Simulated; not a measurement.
Mo₂N:
```
Mo2N
1.0
    1.43696     0.82963     4.92560
   -1.43696     0.82963     4.92560
    0.00000    -1.65926     4.92560
Mo N
2 1
Direct
  0.24323   0.24323   0.24323
  0.75677   0.75677   0.75677
  0.00000   0.00000   0.00000
```

Relaxed with PBEsol. Special points in fractions of this cell's reciprocal vectors: Γ (0.000, 0.000, 0.000); T (0.500, 0.500, 0.500); H2 (0.814, 0.186, 0.500); H0 (0.500, -0.186, 0.186); L (0.500, 0.000, 0.000); S0 (0.343, -0.343, 0.000); S2 (0.657, 0.000, 0.343); F (0.500, 0.000, 0.500).

### Question
List the band energies nearest the Fermi level at these points for PBEsol with spin–orbit coupling (plane waves, PAW).

### Answer
In eV from the Fermi level; about four levels below and three above (degenerate sets whole), none deeper than 8.9 eV; points with the same levels are listed once.

```csv
k,below,above
Γ,-1.51 -1.51 -0.34 -0.34,0.44 0.44 0.47 0.47
T,-0.43 -0.43 -0.39 -0.39,0.42 0.42 1.03 1.03
H2,-2.17 -2.17 -0.47 -0.47,0.44 0.44 2.16 2.16
L,-1.05 -1.05 -0.44 -0.44,2.78 2.78 2.97 2.97
S0,-2.27 -2.27 -0.55 -0.55,0.47 0.47 2.11 2.11
F,-2.78 -2.78 -0.82 -0.82,0.24 0.24 1.57 1.57
```

Space group R-3m. The workflow started from a Materials Project entry (that database holds measured and hypothetical structures alike); the Crystallography Open Database copy checked does not list it. COD files the formula under space group No. 141, so this cell is another polymorph or a model. Whether it is the stable phase at ambient conditions was not checked. The PBEsol relaxation kept the symmetry of its start; of distortions, only those at the zone centre were tested. The run is not spin-polarised. With an odd number of electrons in the cell and no spin polarisation, the count alone makes it a metal.

Potentials: the earlier of the program's two PAW sets. The files were generated under PBE; for other functionals the program regenerates the frozen cores, and for LDA and PBEsol the local potential too.
